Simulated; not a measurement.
Crystals of one structure type (rock salt), relaxed and computed with DFT-LDA with PAW potentials.

```tsv
crystal	a (Å)	gap (eV)	highest Γ mode, no LO–TO term (cm⁻¹)	B₀ by P(V) fit (GPa)	Θ_D (K)	G_Hill (GPa)
ZnO	4.213	1.11	245	207	511	75.0
ZnS	4.966	none	121	108	430	54.8
ZnSe	(withheld)	(withheld)	(withheld)	(withheld)	(withheld)	(withheld)
BaSe	6.481	1.73	111	44.2	219	24.3
```

Problem. Fill in the missing entries.

Solution. 
- ZnSe, a (Å): 5.213
- ZnSe, gap (eV): none
- ZnSe, highest Γ mode, no LO–TO term (cm⁻¹): 93
- ZnSe, B₀ by P(V) fit (GPa): 89.5
- ZnSe, Θ_D (K): 320
- ZnSe, G_Hill (GPa): 42.7

Not the usual ambient phase: ZnO, rock salt; ZnS, rock salt; ZnSe, rock salt. Unstable at this level: ZnS, rock salt. All cells were relaxed under the symmetry of their starts (and spin orders); stability against distortions was not tested throughout. Spin–orbit coupling is left out wherever it is not named.

Potentials: the later of the program's two PAW sets.
